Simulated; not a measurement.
Unnamed-code input:

Unnamed-code input:
```yaml
crystal:
  lattice:
    - [2.5108563023, 1.449643562, 4.7837343217]
    - [-2.5108563023, 1.449643562, 4.7837343217]
    - [0.0, -2.8992871241, 4.7837343217]
  atoms:
    - { symbol: Sn, position: [0.0, 0.0, 0.0] }
    - { symbol: Au, position: [0.6707453381, 0.6707453381, 0.6707453381] }
    - { symbol: Au, position: [0.3292546619, 0.3292546619, 0.3292546619] }
    - { symbol: Au, position: [0.5, 0.172431914, 0.827568086] }
    - { symbol: Au, position: [0.827568086, 0.5, 0.172431914] }
    - { symbol: Au, position: [0.172431914, 0.827568086, 0.5] }
kpoints:
  mp_grid: { grid: [10, 10, 10] }
basis: { xc_grid: 2 }
hamiltonian:
  xc: lda
  pseudopotentials: { kind: paw }
scf:
  occupations: { method: gaussian, width: 0.1 }
relax:
  f_tol: 0.002
  max_steps: 60
  cell: { stress_tol: 0.015 }
output: { eigenvalues: true }
```

Output (shortened):

```
Relaxation: its limit of steps is 60 (relax.max_steps)
Pseudopotentials: kind: paw
Pseudopotential: Sn, paw, valence charge 14
Pseudopotential: Au, paw, valence charge 19
Functional definition: SPW92
Crystal: 6 atoms, lattice volume = 104.472 Å³
Basis set: ecut = 420 eV, 2091 PW (Γ), exchange–correlation on 80×80×80 points (8 copies of the dense FFT grid, shifted against one another)
Bands: 66, of which v1, the nominal top of the filled ones, is band 55 counted from 1 (54 counted from 0)
Symmetry: 6 space group operations
Space group: R32 (ITA 155), of the structure as read, at distance tolerance 4.7e-5 Å
k-points: 116 of 1000 (time reversal used)
PAW frozen core: Sn, regenerated for the run's functional, and the local potential with it
PAW frozen core: Au, regenerated for the run's functional, and the local potential with it
Initial wavefunctions: pseudopotential atomic-orbital guess
Eigensolver: davidson
Functional: x = slater, c = lda
all-band conjugate gradients solve this SCF's bands
SCF 1 converged in 7 iterations: F = -70204.613688 eV  dr2 = 2.79e-8
relax step   1: F+E_penalty+E_count = -70204.61368807 eV  Δ(F+E_penalty+E_count) = +0.000e0 eV  max|allowed force component| = 9.508e-3 eV/Å  Δτ_max = 0.0000 Å  P = -0.016 GPa  Ω = 104.472 Å³  (7 SCF iters, dr2 threshold 1.00e-7 eV, accepted)
density extrapolation: transplant  |δρ|_rms = 4.234e-2 e/Å³  SAD shift = 2.480e-2 e/Å³
Crystal: 6 atoms, lattice volume = 104.359 Å³
Basis set: ecut = 420 eV, 2067 PW (Γ), exchange–correlation on 80×80×80 points (8 copies of the dense FFT grid, shifted against one another)
Initial density: handed on by an earlier stage of this run
Initial wavefunctions: those handed on with the density
SCF 2 converged in 5 iterations: F = -70204.618737 eV  dr2 = 5.29e-8
relax step   2: F+E_penalty+E_count = -70204.61873670 eV  Δ(F+E_penalty+E_count) = -5.049e-3 eV  max|allowed force component| = 6.023e-3 eV/Å  Δτ_max = 0.0049 Å  P = +0.146 GPa  Ω = 104.359 Å³  energy of the carried Pulay correction = +3.675e-5 eV  (5 SCF …
density extrapolation: transplant  |δρ|_rms = 4.234e-2 e/Å³  SAD shift = 6.525e-3 e/Å³
Crystal: 6 atoms, lattice volume = 104.665 Å³
SCF 3 converged in 5 iterations: F = -70204.618483 eV  dr2 = 2.80e-8
relax step   3: F+E_penalty+E_count = -70204.61848302 eV  Δ(F+E_penalty+E_count) = +2.537e-4 eV  max|allowed force component| = 2.973e-3 eV/Å  Δτ_max = 0.0020 Å  P = -0.325 GPa  Ω = 104.665 Å³  energy of the carried Pulay correction = -6.227e-5 eV  (5 SCF …
density extrapolation: transplant  |δρ|_rms = 4.221e-2 e/Å³  SAD shift = 3.597e-3 e/Å³
Crystal: 6 atoms, lattice volume = 104.451 Å³
SCF 4 converged in 9 iterations: F = -70204.618765 eV  dr2 = 1.11e-12
relax step   4: F+E_penalty+E_count = -70204.61876468 eV  Δ(F+E_penalty+E_count) = -2.798e-5 eV  max|allowed force component| = 2.042e-3 eV/Å  Δτ_max = 0.0013 Å  P = +0.004 GPa  Ω = 104.451 Å³  energy of the carried Pulay correction = +6.846e-6 eV  (9 SCF iters, accepted)
density extrapolation: transplant  |δρ|_rms = 4.230e-2 e/Å³  SAD shift = 1.091e-3 e/Å³
Crystal: 6 atoms, lattice volume = 104.457 Å³
SCF 5 converged in 5 iterations: F = -70204.618765 eV  dr2 = 4.36e-11
relax step   5: F+E_penalty+E_count = -70204.61876451 eV  Δ(F+E_penalty+E_count) = +1.736e-7 eV  max|allowed force component| = 6.878e-4 eV/Å  Δτ_max = 0.0004 Å  P = -0.003 GPa  Ω = 104.457 Å³  energy of the carried Pulay correction = +5.005e-6 eV  (5 SCF …
Crystal: 6 atoms, lattice volume = 104.457 Å³
Initial wavefunctions: pseudopotential atomic-orbital guess (no wavefunctions were taken with the density)
SCF 6 converged in 5 iterations: F = -70204.618766 eV  dr2 = 6.17e-13
relax step   6: F+E_penalty+E_count = -70204.61876589 eV  Δ(F+E_penalty+E_count) = -1.384e-6 eV  max|allowed force component| = 6.942e-4 eV/Å  Δτ_max = 0.0000 Å  P = -0.003 GPa  Ω = 104.457 Å³  stress off target by 4.86e-3 GPa  SCF on the basis re-selected at …
SCF converged after 5 iterations
Stability not checked: this state was not tested for a lower state beside it, because too few of the mixer's solves of this state at the end of the SCF gave a …
Free energy (F): -70204.618766 eV
Harris-Foulkes:  -70204.618766 eV  (|F-HF|=0.00e0)
Internal energy: -70204.612134 eV  (E = F + TS)
E sigma→0 (E₀):  -70204.615450 eV
Entropy (-TS):   -0.006632 eV (-1.105 meV/atom)
Fermi energy:    19.778914 eV
--- Per-component energies (eV) ---
  E_band       = -1110.591386
  E_kinetic    = 3218.321884
  E_local      = -9395.966570  (includes V_loc(G=0)·N_el)
  E_nonlocal   = 377.854456
  E_hartree    = 4179.800971
  E_xc         = -1515.336780
  E_vxc        = -1477.433672  (∫ρ·V_xc dr)
  E_paw        = -51113.513370  (= ΣΔE_a)
  E_vpaw       = -2192.975988  (= ΣTr[D̂ρ^β])
  E_aug_tail   = 0.006574  (compensation charges beyond the density's cutoff)
  E_ewald      = -15958.817786
  E_core_change = 3.038487  (= ΣΔE_core)
  E_smearing   = -0.006632  (= −TS)
  E_closure    = 0.000000  (closes the sum)
  Σ components = -70204.618766   (vs F -70204.618766, Δ=0.00e0)
--- Forces (eV/Å), atoms counted from 1 ---
  atom   1  Sn     0.00000000     0.00000000     0.00000000
  atom   2  Au     0.00000000     0.00000000     0.00069416
  atom   3  Au     0.00000000     0.00000000    -0.00069416
  atom   4  Au    -0.00022784     0.00039464     0.00000000
  atom   5  Au    -0.00022784    -0.00039464     0.00000000
  atom   6  Au     0.00045569     0.00000000     0.00000000
  max |Σ_I F_I| component: 1.08e-16 eV/Å
--- Stress (GPa, compression-positive) ---
       -0.002765       0.000000       0.000000
        0.000000      -0.002765       0.000000
        0.000000       0.000000      -0.004862
  P = ⅓ Tr σ = -0.0035 GPa (-0.035 kbar)
  The stress holds the Pulay correction. Without it, at fixed plane waves, as pw.x and ABINIT print it: P = -0.0554 GPa
  The stress includes an estimate of the error left by incomplete SCF convergence (largest component  0.0000 GPa; it does not cover the PAW one-centre terms).
--- Band table (eV; the first three rows and the last of 116) ---
  k-point 0: bands = ["-86.1980", "-86.1928", "-86.0901", "-86.0825", "-86.0825", "-37.5890", "-37.5890", "-37.5657", "-37.5172", "-37.5172", "-37.5102", "-37.4523", "-37.4523", "-37.4519", "-37.4109", "-37.4109", "-37.4022", "-37.3636", "-37.3173", …
  k-point 1: bands = ["-86.1979", "-86.1929", "-86.0898", "-86.0826", "-86.0826", "-37.5906", "-37.5870", "-37.5636", "-37.5180", "-37.5164", "-37.5109", "-37.4613", "-37.4533", "-37.4444", "-37.4112", "-37.4083", "-37.3982", "-37.3636", "-37.3219", …
  k-point 2: bands = ["-86.1976", "-86.1933", "-86.0892", "-86.0830", "-86.0828", "-37.5930", "-37.5829", "-37.5577", "-37.5201", "-37.5160", "-37.5112", "-37.4686", "-37.4557", "-37.4406", "-37.4107", "-37.4025", "-37.3888", "-37.3628", "-37.3345", …
  k-point 115: bands = ["-86.1978", "-86.1928", "-86.0902", "-86.0825", "-86.0825", "-37.5848", "-37.5848", "-37.5130", "-37.5130", "-37.4944", "-37.4923", "-37.4770", "-37.4575", "-37.4575", "-37.4334", "-37.4128", "-37.4128", "-37.3978", "-37.3187", …
  band table: 66 of 66 bands, residual norms ≤ 1.0e-3 eV
--- Relaxed structure (5 steps of the walk, 4 accepted, 1 SCFs on fresh bases) ---
  F+E_penalty+E_count = -70204.61876589 eV   max|allowed force component| = 6.942e-4 eV/Å   (the final SCF, on the basis selected at the relaxed cell)
to start a new deck from the relaxed geometry:
  cell:  # Å, volume = 104.4569 Å³
    - [2.5240038774932994, 1.4572343180899248, 4.733324732015273]
    - [-2.5240038774932994, 1.4572343180899248, 4.733324732015273]
    - [0.0, -2.9144686362293224, 4.7333247320000424]
  atoms:
    - { symbol: Sn, position: [0.0, 0.0, 0.0] }
    - { symbol: Au, position: [0.6705246740298223, 0.6705246740298223, 0.6705246740298222] }
    - { symbol: Au, position: [0.3294753259701777, 0.3294753259701777, 0.3294753259701777] }
    - { symbol: Au, position: [0.5, 0.17297772387749133, 0.8270222761225084] }
    - { symbol: Au, position: [0.8270222761225084, 0.4999999999999999, 0.17297772387749127] }
    - { symbol: Au, position: [0.17297772387749127, 0.8270222761225086, 0.49999999999999994] }
```

Cost: roughly 8 core-minutes on shared cores.

The first step of the workflow began from a Materials Project structure, measured or hypothetical; the Crystallography Open Database files this formula in space group No. 155, but the cells were not matched. Its standing as an ambient phase is unchecked. The LDA relaxation kept the symmetry of its start; whether a distortion lowers the energy is not shown. Spin–orbit coupling is left out wherever it is not named.

Potentials: the later of the program's two PAW sets.

The unnamed code is a plane-wave DFT program.
